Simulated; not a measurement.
A relaxation computed with an electronic-structure code, from input to last step.

```yaml
crystal:
  lattice:
    - [3.0135866275, 0.0, 0.0]
    - [-1.5067933137, 2.6098425759, 0.0]
    - [0.0, 0.0, 3.8014837471]
  atoms:
    - { symbol: Ge, position: [0.3333333333, 0.6666666667, 0.0] }
    - { symbol: Os, position: [0.6666666667, 0.3333333333, 0.5] }
basis:
  ecutwfc: 420
kpoints:
  mp_grid: { grid: [18, 18, 12] }
hamiltonian:
  xc: pbe
scf:
  occupations: { method: gaussian, width: 0.1 }
output:
  forces: true
  stress: true
  eigenvalues: true
relax:
  adjacent_minimum: "off"
  f_tol: 0.01
  max_steps: 60
  cell: { stress_tol: 0.1 }
```

```bash
dft run input.yaml --threads 1 --pin off --max-ram 1331MiB --backend cpu --events-out ev --progress --plain --runs-dir out
```

All numbers below come from DFT PBE, scalar-relativistic, plane waves, PAW.

Of 5 frames 4 are shown, positions in Å and forces in eV/Å; the SCF threshold varies from step to step. Steps run on the plane waves of an earlier cell, with a Pulay correction in the pressure. The basis is chosen afresh for the last frame, the zero of the energies, and at times for earlier ones too; energy and pressure step there, also at an unchanged geometry.

```xyz
2
Lattice="3.0136 0.0000 0.0000 -1.5068 2.6098 0.0000 0.0000 0.0000 3.8015" Properties=species:S:1:pos:R:3:forces:R:3 pbc="T T T" step=1 free_energy_over_end_meV_per_atom=0.46 pressure_GPa=-0.10
Ge    0.0000    1.7399    0.0000    0.0000    0.0000    0.0000
Os    1.5068    0.8699    1.9007    0.0000    0.0000    0.0000
2
Lattice="2.9928 0.0000 0.0000 -1.4964 2.5918 0.0000 0.0000 0.0000 3.8295" Properties=species:S:1:pos:R:3:forces:R:3 pbc="T T T" step=2 free_energy_over_end_meV_per_atom=0.37 pressure_GPa=0.82
Ge    0.0000    1.7279    0.0000    0.0000    0.0000    0.0000
Os    1.4964    0.8639    1.9147    0.0000    0.0000    0.0000
2
Lattice="3.0047 0.0000 0.0000 -1.5024 2.6022 0.0000 0.0000 0.0000 3.8233" Properties=species:S:1:pos:R:3:forces:R:3 pbc="T T T" step=3 free_energy_over_end_meV_per_atom=0.03 pressure_GPa=-0.41
Ge    0.0000    1.7348    0.0000    0.0000    0.0000    0.0000
Os    1.5024    0.8674    1.9117    0.0000    0.0000    0.0000
2
Lattice="3.0035 0.0000 0.0000 -1.5018 2.6011 0.0000 0.0000 0.0000 3.8201" Properties=species:S:1:pos:R:3:forces:R:3 pbc="T T T" step=5 free_energy_over_end_meV_per_atom=0.00 pressure_GPa=-0.02
Ge    0.0000    1.7341    0.0000    0.0000    0.0000    0.0000
Os    1.5018    0.8670    1.9101    0.0000    0.0000    0.0000
```

Spin–orbit coupling is left out, which can shift energies with elements as heavy as these.

The PBE cell relaxation behind this (2 atoms in its input) took 57 s of wall time on one thread (processor not recorded). The program was a development build.
